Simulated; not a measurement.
MgSe (rock salt), relaxed and computed with several functionals (plane waves, PAW).

```
functional  a (Å)  gap (eV)  B₀ by P(V) fit (GPa)
----------  -----  --------  --------------------
PBE         5.508      1.77                  60.6
r²SCAN      5.472      2.48                  66.2
PBEsol      5.449      1.78                  64.7
HSE06       5.465      2.66                  66.2
```

All cells were relaxed under the symmetry of their starts (and spin orders); stability against distortions was not tested throughout. Scalar-relativistic: spin–orbit coupling is off unless named, which matters more the heavier the elements.

Potentials: the later of the program's two PAW sets.

The program is a plane-wave DFT code.
